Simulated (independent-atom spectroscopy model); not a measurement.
Model calculation of the specular X-ray reflectivity by Parratt recursion with Névot-Croce roughness and Henke factors; no beam divergence or background; θ is the grazing angle of incidence, not 2θ. Photon energy 6930.3 eV (λ = 1.7890 Å).

Task: A film of Hf lies on Si (density 2.33 g/cm³, roughness 0.49 nm). What thickness, density and surface roughness give this curve?

```
θ (°)  log₁₀ R
 0.07    -0.01
 0.09    -0.02
 0.11    -0.02
 0.13    -0.02
 0.15    -0.03
 0.17    -0.03
 0.19    -0.03
 0.21    -0.04
 0.23    -0.04
 0.25    -0.05
 0.27    -0.05
 0.29    -0.06
 0.31    -0.06
 0.33    -0.07
 0.35    -0.08
 0.37    -0.09
 0.39    -0.10
 0.41    -0.11
 0.43    -0.13
 0.45    -0.15
 0.47    -0.18
 0.49    -0.23
 0.51    -0.32
 0.53    -0.47
 0.55    -0.65
 0.57    -0.80
 0.59    -0.88
 0.61    -1.09
 0.63    -1.12
 0.65    -1.13
 0.67    -1.36
 0.69    -1.48
 0.71    -1.36
 0.73    -1.43
 0.75    -1.72
 0.77    -1.76
 0.79    -1.59
 0.81    -1.64
 0.83    -1.93
 0.85    -2.08
 0.87    -1.85
 0.89    -1.79
 0.91    -2.00
 0.93    -2.33
 0.95    -2.20
 0.97    -1.99
 0.99    -2.03
 1.01    -2.32
 1.03    -2.59
 1.05    -2.33
```

Result: The curve was made with thickness 46.2 nm, density 12.57 g/cm³ and roughness 0.19 nm. In a fit the fringe spacing fixes the thickness, the fringe contrast, and the critical angle where the film's is the higher one, the density, and the decay at high angle the roughness.
